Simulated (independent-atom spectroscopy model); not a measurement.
**X-ray reflectivity of Cu / Nb / V / Ru / GaAs**

Simulated: specular X-ray reflectivity by Parratt recursion with Névot-Croce roughness and Henke factors; no beam divergence or background; θ is the grazing angle of incidence, not 2θ. Photon energy 6930.3 eV; layers from the top.

```
layer  density (g/cm³)  thickness (nm)  roughness of its top (nm)
   Cu             7.85            3.71                       0.43
   Nb             8.56            2.46                        0.6
    V             5.78            30.1                       0.82
   Ru             12.2            4.94                       0.22
 GaAs             5.32       substrate                       0.14
```

```tsv
θ (°)	log₁₀ R
0.08	-0.01
0.11	-0.01
0.14	-0.01
0.17	-0.01
0.2	-0.02
0.23	-0.02
0.26	-0.03
0.29	-0.04
0.32	-0.05
0.35	-0.07
0.38	-0.14
0.41	-0.27
0.44	-0.41
0.47	-0.63
0.5	-0.48
0.53	-0.93
0.56	-1.08
0.59	-0.73
0.62	-1.06
0.65	-2.53
0.68	-1.19
0.71	-1.15
0.74	-1.82
0.77	-2.35
0.8	-1.58
0.83	-1.70
0.86	-2.55
0.89	-2.37
0.92	-2.03
0.95	-2.37
0.98	-3.71
1.01	-2.56
1.04	-2.41
1.07	-2.86
1.1	-3.39
1.13	-2.84
1.16	-2.81
1.19	-2.93
1.22	-2.81
1.25	-2.84
1.28	-3.34
1.31	-3.20
1.34	-2.71
1.37	-2.72
1.4	-3.34
1.43	-3.84
1.46	-2.83
1.49	-2.71
1.52	-3.11
1.55	-4.05
1.58	-3.06
1.61	-2.83
1.64	-3.08
1.67	-3.83
1.7	-3.32
1.73	-3.01
1.76	-3.17
1.79	-3.88
1.82	-3.71
1.85	-3.28
```

The reflectivity stays below one half from 0.44° on. Away from its ends the grid shows 13 minima deeper than 0.02 in log₁₀ R, and log₁₀ R is -3.3 at 1.85°.
